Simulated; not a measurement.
# NiSb₃: which magnetic state is lowest?

Computed with an electronic-structure code, DFT PBE, scalar-relativistic, plane waves, PAW.

```
Sb Ni
1.0
     4.52316    0.00000    0.00000
     0.00000    4.52316    0.00000
     0.00000    0.00000    4.52316
Sb Ni
3 1
Direct
  0.00000 0.50000 0.50000
  0.50000 0.00000 0.50000
  0.50000 0.50000 0.00000
  0.00000 0.00000 0.00000
```

```json
{"plane-wave cutoff": "420 eV", "Γ-centred k-mesh": "10×10×10", "occupation rule": "Gaussian smearing, 0.1 eV", "list of starting moments (μB, in atom order)": "0 0 0 2.5", "check for lower electronic states after the SCF": "off"}
```

All runs keep this geometry, which stands near equilibrium for the lowest state (largest force there 0.000 eV/Å, pressure 0.0 GPa) and needn't be a stable compound; relaxing each order can shift differences of a few meV. A propagation vector, in units of the reciprocal vectors, doubles the cell, which takes an equally dense mesh. Site moments are spin moments in atom-centred spheres that scale with the neighbour distance. The states are those that the runs reached from these starts; a lower one can exist.

**Question.** Starts tried: no spin; large parallel starting moments; antiferromagnetic, doubled cell, propagation vector (0, 0, 1/2). Which state comes out lowest, and what are the moments?

**Answer.** All starts lose their moments; the cell is non-magnetic at this level.

```
                                                          start ends energy above lowest (meV/atom) site moments (μB) gap on mesh (eV) P (GPa)
                                                        no spin non-magnetic                            0.00     none over 0.05             metal      0.0
                                large parallel starting moments non-magnetic                            0.00     none over 0.05             metal      0.0
antiferromagnetic, doubled cell, propagation vector (0, 0, 1/2) non-magnetic                            0.00     none over 0.05             metal      0.0
```

Cost: 3 runs of about 3.4 core-minutes in all, on Arm Neoverse V1 (shared hosts).